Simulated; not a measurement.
# WC-type RaSe

Computed with an electronic-structure code (plane waves, PAW, 600 eV cutoff): r²SCAN, scalar-relativistic, no spin polarisation, Γ-centred 6×6×6 mesh, 0.05 eV Gaussian smearing; PAW files: the program's generated set soft_2.

```
CELL_PARAMETERS angstrom
4.64444 0.00000 0.00000
-2.32222 4.02220 0.00000
0.00000 0.00000 4.24499
ATOMIC_POSITIONS crystal
Ra 0.00000 0.00000 0.00000
Se 0.66667 0.33333 0.50000
```

This is a trial structure: the heavier alkaline earths' oxides and chalcogenides take the rock-salt structure.

The cell is relaxed to zero pressure at this level.

Path: Γ–M–K–Γ–A–L–H–A | L–M | H–K, with Γ = (0.000, 0.000, 0.000), M = (0.500, 0.000, 0.000), K = (0.333, 0.333, 0.000), A = (0.000, 0.000, 0.500), L = (0.500, 0.000, 0.500), H = (0.333, 0.333, 0.500) in reciprocal vectors of the calculation's cell.

Q: Is it a metal or an insulator, and if it has a gap, where are the band edges on this path?

A: An insulator with a gap of 2.15 eV on the path, the valence band topping at Γ and the conduction band bottoming at Γ; the smallest direct gap is 2.15 eV.

Bands as a text map, energy in eV from the Fermi level (dashes), each leg drawn with the same width:
```
  2.75 |              *         **          ****        *             *****
  2.50 |             * *   *          *   **        *  *  *****            
  2.25 |  *         *   *      **      ***           **                    
  2.00 |           *     *  *                                  *           
  1.75 |** ***   **       *  ***                                *          
  1.50 |  *   ***          *                                     **        
  1.25 | *                  * *                                            
  1.00 |*                    *                                             
  0.75 |                                                                   
  0.50 |                                                                   
  0.25 |                                                                   
  0.00 |-------------------------------------------------------------------
 -0.25 |                                                                   
 -0.50 |                                                                   
 -0.75 |                                                                   
 -1.00 |**                  **                                             
 -1.25 |  **               *  *                   *                *       
 -1.50 |    ******       **                    *** **           *** *      
 -1.75 |****  **************************     **      *****    *****  *   **
 -2.00 | *          ****    *          ***  *          *    **        *****
 -2.25 |  *                *    *        ***     **   *   ***      ******  
 -2.50 |   *              *               *******  ***    **           **  
 -2.75 |    *        *****       *       *    **    **      **       **  **
 -3.00 |     ********                  **       ****  *       *******      
 -3.25 |                          *   *                *                   
 -3.50 |                           ***                  **                 
 -3.75 |                                                                   
 -4.00 |                                                                   
        Γ      M      K      Γ      A      L      H      AL       MH      K
```

Formal charges Ra²⁺, Se²⁻ balance and leave closed shells on every ion, so a band insulator is expected, and the gap is 2.15 eV.

Kohn–Sham gaps of semilocal functionals lie under measured ones, often by a third or more. No spin–orbit coupling, a notable omission for heavy elements.

Time and hardware: a run of the r2SCAN single point behind this (2 atoms in its input) took 64 s (wall time) on 2 threads (processor not recorded). The program was a development build.
